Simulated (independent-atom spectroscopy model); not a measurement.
**Ba₂N: photoelectron survey**

Material: Ba₂N, density 4.723 g/cm³ (from a cell in the Crystallography Open Database). Simulated survey. Each area is atoms × Dirac-Hartree-Slater cross section × dipole angular factor (unpolarised light) × TPP-2M mean free path, with flat transmission and tabulated elemental binding energies, so there are no chemical shifts. The TPP-2M gap parameter is set to 0, which shortens the paths if the solid is an insulator. At this photon energy non-dipole terms are ignored and TPP-2M is extrapolated. Listed are full shells bound by more than 14 eV, with kinetic energy above 150 eV and area above 1 % of the strongest (a doublet is listed only if both partners pass the cuts on binding and kinetic energy, and then whole if its stronger partner passes 1 %); Auger lines and the 2s levels of N, O and F are left out, and shallow levels are bands in real solids.

Conditions: photon energy 9251.7 eV, 45° between source and analyser.

| binding energy (eV) | assignment | relative intensity |
| --- | --- | --- |
| 89.9 | Ba 4d5/2 | 2.0 |
| 92.6 | Ba 4d3/2 | 1.4 |
| 178.6 | Ba 4p3/2 | 6.5 |
| 192.0 | Ba 4p1/2 | 3.9 |
| 253.5 | Ba 4s | 4.7 |
| 780.5 | Ba 3d5/2 | 10.0 |
| 795.7 | Ba 3d3/2 | 7.3 |
| 1063.0 | Ba 3p3/2 | 29.0 |
| 1137.0 | Ba 3p1/2 | 17.1 |
| 1293.0 | Ba 3s | 18.3 |
| 5247.0 | Ba 2p3/2 | 100.0 |
| 5624.0 | Ba 2p1/2 | 55.4 |
| 5989.0 | Ba 2s | 39.8 |

No peak is listed for N: its lines are not excited, lie outside the range or fall under the cut.
